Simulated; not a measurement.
Ni: collinear spin orders tried at one geometry (relaxed with PBE), each a single point on a coarse k-mesh and not all checked for lower states; arrows give the direction of each atom's spin.

A (↑):
```yaml
crystal:
  lattice:
    - [2.35079, 0.00000, 0.00000]
    - [-1.17540, 2.03585, 0.00000]
    - [0.00000, 0.00000, 26.00000]
  atoms:
    - { symbol: Ni, position: [0.00000, 0.00000, 0.50000] }
```

B (↑ ↓):
```yaml
crystal:
  lattice:
    - [2.35079, 0.00000, 0.00000]
    - [0.00000, 4.07169, 0.00000]
    - [0.00000, 0.00000, 26.00000]
  atoms:
    - { symbol: Ni, position: [0.00000, 0.00000, 0.50000] }
    - { symbol: Ni, position: [0.50000, 0.50000, 0.50000] }
```

Rank these by energy (lowest first), as PBE in a plane-wave PAW code gives it.

A (0 meV/atom), B (81 meV/atom)

Space group P6/mmm (flat triangular-type). The layer was typed in or built on a layer type; whether it exists free-standing was not checked. It is flat by the symmetry kept. The cell was relaxed with PBE under the symmetry of its start; whether a distortion lowers the energy is not shown. The runs shown start from the spins given; the last run of the workflow is ferromagnetic, chosen from 2 collinear starts compared on coarse meshes (ties went to the first, and starts can fall back to one state), not a proven ground state.

Potentials: the later of the program's two PAW sets.
